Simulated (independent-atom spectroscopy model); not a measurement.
Calculated thin-foil intensities (RBEB ionisation, xraylib yields and rates) for an ideal detector. Only a fixed set of main lines is modelled (Kα, Kβ; from Sc Lℓ, Lη, Lα, Lβ1-4,6,15, Lγ1-3; from Gd Mα and Mβ, which are rough), and Siegbahn partners within 80 eV are merged at their weighted mean. Lines under 0.5 % are left out. Conditions: 60 keV beam, spectrum up to 10 keV.

Q: Every element of the compound shows at least one peak. Which elements are present, and in what ratio?

```csv
energy (keV),relative intensity
0.957,5.2
0.984,2.1
1.098,100.0
1.125,45.5
1.193,5.6
2.838,8.2
2.990,3.0
3.062,0.70
3.172,0.67
4.121,0.52
4.649,13.4
5.042,5.9
5.062,0.89
5.143,1.4
5.384,2.2
5.792,0.98
6.069,0.53
9.243,65.8
```

In this model the signal per atom, relative to the largest, is 1.00 for the peak at 1.098, 0.988 for the peak at 2.838, 0.807 for the peak at 4.649.

A: La₂Ga₁₂Pd. Assignments: 0.957 Ga Lℓ, 0.984 Ga Lη, 1.098 Ga Lα1,2, 1.125 Ga Lβ1, 1.193 Ga Lβ3,4, 2.838 Pd Lα1,2, 2.990 Pd Lβ1, 3.062 Pd Lβ3,4, 3.172 Pd Lβ2,15, 4.121 La Lℓ, 4.649 La Lα1,2, 5.042 La Lβ1, 5.062 La Lβ4, 5.143 La Lβ3, 5.384 La Lβ2,15, 5.792 La Lγ1, 6.069 La Lγ2,3, 9.243 Ga Kα1,2. Intensity over signal per atom gives Ga 100.0/1.00 ≈ 100, Pd 8.2/0.988 ≈ 8.3, La 13.4/0.807 ≈ 17, in the ratio 12 : 1 : 2.
